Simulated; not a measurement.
Input and command of a calculation (plane waves; scalar-relativistic PAW potentials unless the input names others):

```yaml
crystal:
  lattice:
    - [4.2285961989, 0.0, 0.0]
    - [-2.1142980995, 3.6620717305, 0.0]
    - [0.0, 0.0, 7.2495470522]
  atoms:
    - { symbol: Li, position: [0.0, 0.0, 0.8015841489] }
    - { symbol: Mn, position: [0.3333333333, 0.6666666667, 0.3467247956], spin: 4.26 }
    - { symbol: Te, position: [0.3333333333, 0.6666666667, 0.9964940819], spin: -0.14 }
    - { symbol: Te, position: [0.6666666667, 0.3333333333, 0.5078969736] }
basis:
  ecutwfc: 420
kpoints:
  mp_grid: { grid: [12, 12, 8] }
hamiltonian:
  xc: pbe
scf:
  max_iter: 50
output:
  forces: true
  eigenvalues: true
  stress: true
magnetization:
  spin_polarized: true
```

```bash
dft run input.yaml --threads 1 --pin off --max-ram 2560MiB --backend cpu --events-out ev --progress --plain --runs-dir out
```

**Question.** Will this input run?

**Answer.** The program refuses it, because of no occupation method (scf.occupations: {"method": "gaussian", "width": 0.1} → not typed). With the sound run's settings it is accepted.

Abridged log:
```
Error: YAML parse error: `scf.occupations.method` is required: fixed only where the cell keeps a band gap throughout the run, explicit beside scf.occupations.values (under evaluate: without them), else a smearing such as fermi_dirac (scf.occupations.width is optional; its entry in the input reference gives the default)
```